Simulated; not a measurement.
Input:

Input:
```yaml
crystal:
  lattice:
    - [11.6554925797, 0.0, 0.0]
    - [0.0, 5.5052621457, 0.0]
    - [0.0, 0.0, 6.8682795154]
  atoms:
    - { symbol: Ta, position: [0.0589963301, 0.25, 0.1611260237] }
    - { symbol: Ta, position: [0.9410036699, 0.75, 0.8388739763] }
    - { symbol: Ta, position: [0.4410036699, 0.75, 0.6611260237] }
    - { symbol: Ta, position: [0.5589963301, 0.25, 0.3388739763] }
    - { symbol: As, position: [0.8460261283, 0.25, 0.5275280902] }
    - { symbol: As, position: [0.1539738717, 0.75, 0.4724719098] }
    - { symbol: As, position: [0.6539738717, 0.75, 0.0275280902] }
    - { symbol: As, position: [0.3460261283, 0.25, 0.9724719098] }
    - { symbol: O, position: [0.204978039, 0.25, 0.0177734929] }
    - { symbol: O, position: [0.795021961, 0.75, 0.9822265071] }
    - { symbol: O, position: [0.295021961, 0.75, 0.5177734929] }
    - { symbol: O, position: [0.704978039, 0.25, 0.4822265071] }
    - { symbol: O, position: [0.1226911083, 0.499247161, 0.3486672463] }
    - { symbol: O, position: [0.8773088917, 0.500752839, 0.6513327537] }
    - { symbol: O, position: [0.3773088917, 0.500752839, 0.8486672463] }
    - { symbol: O, position: [0.6226911083, 0.499247161, 0.1513327537] }
    - { symbol: O, position: [0.6226911083, 0.000752839, 0.1513327537] }
    - { symbol: O, position: [0.3773088917, 0.999247161, 0.8486672463] }
    - { symbol: O, position: [0.8773088917, 0.999247161, 0.6513327537] }
    - { symbol: O, position: [0.1226911083, 0.000752839, 0.3486672463] }
    - { symbol: O, position: [0.4138343209, 0.25, 0.1869942051] }
    - { symbol: O, position: [0.5861656791, 0.75, 0.8130057949] }
    - { symbol: O, position: [0.0861656791, 0.75, 0.6869942051] }
    - { symbol: O, position: [0.9138343209, 0.25, 0.3130057949] }
    - { symbol: O, position: [0.0, 0.0, 0.0] }
    - { symbol: O, position: [0.5, 0.0, 0.5] }
    - { symbol: O, position: [0.5, 0.5, 0.5] }
    - { symbol: O, position: [0.0, 0.5, 0.0] }
kpoints:
  mp_grid: { grid: [3, 5, 4] }
hamiltonian:
  xc: r2scan
  pseudopotentials: { paw: { folder: ./paw }, kind: paw }
scf:
  occupations: { method: gaussian, width: 0.01 }
relax:
  f_tol: 0.01
  max_steps: 60
  cell: { stress_tol: 0.015 }
output: { eigenvalues: true }
```

Output (shortened):

```
Pseudopotential: Ta, paw, valence charge 13
Pseudopotential: As, paw, valence charge 15
Pseudopotential: O, paw, valence charge 6
Functional definition: r2SCAN
Crystal: 28 atoms, lattice volume = 440.714 Å³
Basis set: ecut = 500 eV, 11175 PW (Γ), exchange–correlation on 360×180×216 points (64 copies of the dense FFT grid, shifted against one another)
Bands: 144, of which v1, the nominal top of the filled ones, is band 116 counted from 1 (115 counted from 0)
Symmetry: 8 space group operations
Space group: Pnma (ITA 62), of the structure as read, at distance tolerance 7.6e-5 Å
k-points: 18 of 60
SCF 1 converged in 12 iterations: F = -70621.102443 eV  dr2 = 2.60e-8
relax step   1: F+E_penalty+E_count = -70621.10244333 eV  Δ(F+E_penalty+E_count) = +0.000e0 eV  max|allowed force component| = 1.726e-2 eV/Å  Δτ_max = 0.0000 Å  P = +0.013 GPa  Ω = 440.714 Å³  (12 SCF iters, dr2 threshold 1.00e-7 eV, accepted)
Crystal: 28 atoms, lattice volume = 440.816 Å³
SCF 2 converged in 6 iterations: F = -70621.102575 eV  dr2 = 1.12e-8
relax step   2: F+E_penalty+E_count = -70621.10257536 eV  Δ(F+E_penalty+E_count) = -1.320e-4 eV  max|allowed force component| = 9.765e-3 eV/Å  Δτ_max = 0.0021 Å  P = +0.004 GPa  Ω = 440.816 Å³  energy of the carried Pulay correction = -5.118e-5 eV  (6 SCF …
Crystal: 28 atoms, lattice volume = 440.816 Å³
SCF 3 converged in 6 iterations: F = -70621.102630 eV  dr2 = 3.84e-12
relax step   3: F+E_penalty+E_count = -70621.10262965 eV  Δ(F+E_penalty+E_count) = -5.429e-5 eV  max|allowed force component| = 9.756e-3 eV/Å  Δτ_max = 0.0000 Å  P = +0.004 GPa  Ω = 440.816 Å³  stress off target by 8.09e-3 GPa  SCF on the basis re-selected at …
SCF converged after 6 iterations
Stability not checked: this state was not tested for a lower state beside it, because too few of the mixer's solves of this state at the end of the SCF gave a …
Free energy (F): -70621.102630 eV
Harris-Foulkes:  -70621.102630 eV  (|F-HF|=0.00e0)
Internal energy: -70621.102630 eV  (E = F + TS)
E sigma→0 (E₀):  -70621.102630 eV
Fermi energy:    5.101804 eV
--- Per-component energies (eV) ---
  E_band       = -3246.846254
  E_kinetic    = 5333.391882
  E_local      = -26503.525957  (includes V_loc(G=0)·N_el)
  E_nonlocal   = -543.179266
  E_hartree    = 11747.335214
  E_xc         = -2890.145544
  E_vxc        = -3380.910852  (∫ρ·V_xc dr)
  E_paw        = -44753.556846  (= ΣΔE_a)
  E_vpaw       = -1851.208183  (= ΣTr[D̂ρ^β])
  E_aug_tail   = 0.005852  (compensation charges beyond the density's cutoff)
  E_vtau       = 203.909917  (kinetic-family band-sum trace: ∫τ·v_τ [+ j·A + Jᵃ·Aᵃ] dr)
  E_ewald      = -13001.933413
  E_core_change = -9.494551  (= ΣΔE_core)
  E_smearing   =  0.000000  (= −TS)
  E_closure    =  0.000000  (closes the sum)
  Σ components = -70621.102630   (vs F -70621.102630, Δ=0.00e0)
--- Forces (eV/Å), atoms counted from 1 ---
  atom   1  Ta    -0.00650794     0.00000000    -0.00186756
  atom   2  Ta     0.00650794     0.00000000     0.00186756
  atom   3  Ta     0.00650794     0.00000000    -0.00186756
  atom   4  Ta    -0.00650794     0.00000000     0.00186756
  atom   5  As    -0.00486916     0.00000000     0.00151090
  atom   6  As     0.00486916     0.00000000    -0.00151090
  atom   7  As     0.00486916     0.00000000     0.00151090
  atom   8  As    -0.00486916     0.00000000    -0.00151090
  atom   9  O     -0.00128586     0.00000000     0.00972177
  atom  10  O      0.00128586     0.00000000    -0.00972177
  atom  11  O      0.00128586     0.00000000     0.00972177
  atom  12  O     -0.00128586     0.00000000    -0.00972177
  atom  13  O      0.00036365     0.00338545    -0.00313547
  atom  14  O     -0.00036365    -0.00338545     0.00313547
  atom  15  O     -0.00036365    -0.00338545    -0.00313547
  atom  16  O      0.00036365     0.00338545     0.00313547
  atom  17  O      0.00036365    -0.00338545     0.00313547
  atom  18  O     -0.00036365     0.00338545    -0.00313547
  atom  19  O     -0.00036365     0.00338545     0.00313547
  atom  20  O      0.00036365    -0.00338545    -0.00313547
  atom  21  O      0.00975554     0.00000000    -0.00082401
  atom  22  O     -0.00975554     0.00000000     0.00082401
  atom  23  O     -0.00975554     0.00000000    -0.00082401
  atom  24  O      0.00975554     0.00000000     0.00082401
  atom  25  O      0.00000000     0.00000000     0.00000000
  atom  26  O      0.00000000     0.00000000     0.00000000
  atom  27  O      0.00000000     0.00000000     0.00000000
  atom  28  O      0.00000000     0.00000000     0.00000000
  max |Σ_I F_I| component: 5.20e-18 eV/Å
--- Stress (GPa, compression-positive) ---
       -0.002029       0.000000       0.000000
        0.000000       0.005567       0.000000
        0.000000       0.000000       0.008085
  P = ⅓ Tr σ = 0.0039 GPa (0.039 kbar)
--- Band table (eV; the first three rows and the last of 18) ---
  k-point 0: bands = ["-66.0468", "-66.0468", "-66.0466", "-66.0466", "-33.5945", "-33.5943", "-33.5943", "-33.5942", "-33.5877", "-33.5877", "-33.5874", "-33.5874", "-33.5798", "-33.5798", "-33.5797", "-33.5797", "-33.4515", "-33.4515", "-33.4514", …
  k-point 1: bands = ["-66.0468", "-66.0468", "-66.0466", "-66.0466", "-33.5945", "-33.5944", "-33.5942", "-33.5942", "-33.5877", "-33.5877", "-33.5874", "-33.5874", "-33.5798", "-33.5798", "-33.5797", "-33.5797", "-33.4515", "-33.4515", "-33.4514", …
  k-point 2: bands = ["-66.0468", "-66.0468", "-66.0466", "-66.0466", "-33.5944", "-33.5944", "-33.5942", "-33.5942", "-33.5877", "-33.5877", "-33.5874", "-33.5874", "-33.5798", "-33.5798", "-33.5797", "-33.5797", "-33.4515", "-33.4515", "-33.4514", …
  k-point 17: bands = ["-66.0467", "-66.0467", "-66.0466", "-66.0466", "-33.5944", "-33.5944", "-33.5942", "-33.5942", "-33.5876", "-33.5876", "-33.5875", "-33.5875", "-33.5797", "-33.5797", "-33.5797", "-33.5797", "-33.4515", "-33.4515", "-33.4514", …
--- Relaxed structure (2 steps of the walk, 2 accepted, 1 SCFs on fresh bases) ---
  F+E_penalty+E_count = -70621.10262965 eV   max|allowed force component| = 9.756e-3 eV/Å   (the final SCF, on the basis selected at the relaxed cell)
  cell:  # Å, volume = 440.8165 Å³
    - [11.65658175966729, 0.0, 0.0]
    - [0.0, 5.504749000192006, 0.0]
    - [0.0, 0.0, 6.869878732136793]
  atoms:
    - { symbol: Ta, position: [0.059009643855508345, 0.24999999999999997, 0.16111802265112213] }
    - { symbol: Ta, position: [0.9409903561444916, 0.7499999999999999, 0.8388819773488778] }
    - { symbol: Ta, position: [0.4409903561444916, 0.7499999999999999, 0.6611180226511221] }
    - { symbol: Ta, position: [0.5590096438555083, 0.24999999999999997, 0.33888197734887787] }
    - { symbol: As, position: [0.846027205947218, 0.24999999999999997, 0.5275576994688412] }
    - { symbol: As, position: [0.15397279405278191, 0.7499999999999999, 0.4724423005311587] }
    - { symbol: As, position: [0.653972794052782, 0.7499999999999999, 0.02755769946884124] }
    - { symbol: As, position: [0.34602720594721803, 0.24999999999999997, 0.9724423005311585] }
    - { symbol: O, position: [0.20500941969538933, 0.24999999999999997, 0.0179799157684771] }
    - { symbol: O, position: [0.7949905803046106, 0.7499999999999999, 0.982020084231523] }
    - { symbol: O, position: [0.2949905803046106, 0.7499999999999999, 0.517979915768477] }
    - { symbol: O, position: [0.7050094196953894, 0.24999999999999997, 0.4820200842315229] }
    - { symbol: O, position: [0.12271907697258984, 0.4992607461894899, 0.34857976880574754] }
    - { symbol: O, position: [0.8772809230274101, 0.50073925381051, 0.6514202311942522] }
    - { symbol: O, position: [0.3772809230274102, 0.50073925381051, 0.8485797688057476] }
    - { symbol: O, position: [0.6227190769725898, 0.4992607461894899, 0.15142023119425244] }
    - { symbol: O, position: [0.6227190769725898, 0.0007392538105099602, 0.15142023119425244] }
    - { symbol: O, position: [0.3772809230274102, 0.9992607461894899, 0.8485797688057476] }
    - { symbol: O, position: [0.8772809230274101, 0.9992607461894899, 0.6514202311942522] }
    - { symbol: O, position: [0.12271907697258984, 0.0007392538105099602, 0.34857976880574754] }
    - { symbol: O, position: [0.4139711170856897, 0.24999999999999997, 0.1868042194759382] }
    - { symbol: O, position: [0.5860288829143102, 0.7499999999999999, 0.8131957805240617] }
    - { symbol: O, position: [0.0860288829143103, 0.7499999999999999, 0.6868042194759381] }
    - { symbol: O, position: [0.9139711170856897, 0.24999999999999997, 0.3131957805240619] }
    - { symbol: O, position: [0.0, 0.0, 0.0] }
    - { symbol: O, position: [0.49999999999999994, 0.0, 0.5] }
    - { symbol: O, position: [0.49999999999999994, 0.49999999999999994, 0.5] }
    - { symbol: O, position: [0.0, 0.49999999999999994, 0.0] }
```

Cost: very roughly 14 core-minutes on shared cores.

The workflow started from a Materials Project entry (that database holds measured and hypothetical structures alike); the Crystallography Open Database copy checked does not list it. Its standing as an ambient phase is unchecked. The r²SCAN relaxation kept the symmetry of its start; whether a distortion lowers the energy is not shown. No spin polarisation was allowed. Scalar-relativistic: spin–orbit coupling is off unless named, which matters more the heavier the elements.

Potentials: the earlier of the program's two PAW sets. The files were generated under PBE; for other functionals the program regenerates the frozen cores, and for LDA and PBEsol the local potential too.

The program is a plane-wave DFT code.
